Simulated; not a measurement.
FSi$_{2}$:
```
CELL_PARAMETERS angstrom
      3.90345     0.00000     0.00000
     -1.95172     3.38048     0.00000
      0.00000     0.00000    40.00000
ATOMIC_POSITIONS crystal
  Si 0.66667 0.33333 0.45183
  Si 0.00000 0.00000 0.47045
  Si 0.00000 0.00000 0.52955
  Si 0.33333 0.66667 0.54817
  F  0.66667 0.33333 0.41130
  F  0.33333 0.66667 0.58870
```
The layer is periodic in x and y and isolated along z.

Relaxed with PBE. Independent particles, no excitons; A = (ω/c) L ε₂ for a thin sheet at normal incidence, 0.1 eV broadening. This is the weak-absorption limit, which leaves out the sheet's own screening and reflection of the light: it overestimates the strong peaks, and a free-standing thin sheet can't absorb more than half of the light.

Question: Tabulate the absorbance from DFT-PBE with PAW potentials.

Answer: 

| E (eV) | A xx (%) |
|---|---|
| 0.2 | 0.0 |
| 0.4 | 0.0 |
| 0.6 | 0.0 |
| 0.8 | 0.0 |
| 1.0 | 0.0 |
| 1.2 | 0.0 |
| 1.4 | 0.2 |
| 1.6 | 1.3 |
| 1.8 | 1.0 |
| 2.0 | 0.9 |
| 2.2 | 2.9 |
| 2.4 | 3.5 |
| 2.6 | 3.4 |
| 2.8 | 6.0 |
| 3.0 | 14.0 |
| 3.2 | 51.3 |
| 3.4 | 52.6 |
| 3.6 | 40.3 |
| 3.8 | 31.4 |
| 4.0 | 26.8 |
| 4.2 | 25.8 |
| 4.4 | 20.6 |
| 4.6 | 16.7 |
| 4.8 | 13.6 |
| 5.0 | 12.3 |
| 5.2 | 9.2 |
| 5.4 | 8.4 |
| 5.6 | 9.1 |
| 5.8 | 9.5 |
| 6.0 | 8.0 |
| 6.2 | 7.1 |
| 6.4 | 7.6 |
| 6.6 | 7.0 |
| 6.8 | 7.8 |
| 7.0 | 8.0 |
| 7.2 | 6.7 |
| 7.4 | 7.0 |
| 7.6 | 7.4 |
| 7.8 | 6.9 |
| 8.0 | 6.4 |

Space group P-3m1 (diamond (111) sheet of 2 bilayers). The layer was typed in or built on a layer type; whether it exists free-standing was not checked. Symmetry was held in the PBE relaxation; whether a distortion lowers the energy is not shown.

Potentials: the later of the program's two PAW sets.
